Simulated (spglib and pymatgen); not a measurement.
## YTiGe in P4/nmm

Space group P4/nmm, origin choice 1 (No. 129); a = b = 4.044 Å, c = 7.738 Å, α = β = γ = 90.00°

```csv
atom,site,symmetry,x,y,z
Y,2c,4mm,0.0000,0.5000,0.3482
Ti,2a,-4m2,0.0000,0.0000,0.0000
Ge,2c,4mm,0.5000,0.0000,0.2407
```

Problem. Generate every atomic position in the conventional cell.

Solution. 6 atoms, in fractional coordinates:

| atom | x | y | z |
|---|---|---|---|
| Y | 0.0000 | 0.5000 | 0.3482 |
| Y | 0.5000 | 0.0000 | 0.6518 |
| Ti | 0.0000 | 0.0000 | 0.0000 |
| Ti | 0.5000 | 0.5000 | 0.0000 |
| Ge | 0.0000 | 0.5000 | 0.7593 |
| Ge | 0.5000 | 0.0000 | 0.2407 |

Coordinates from mp-5042 of the Materials Project (computed, not measured). (spglib and pymatgen; tolerance 0.01 Å.)
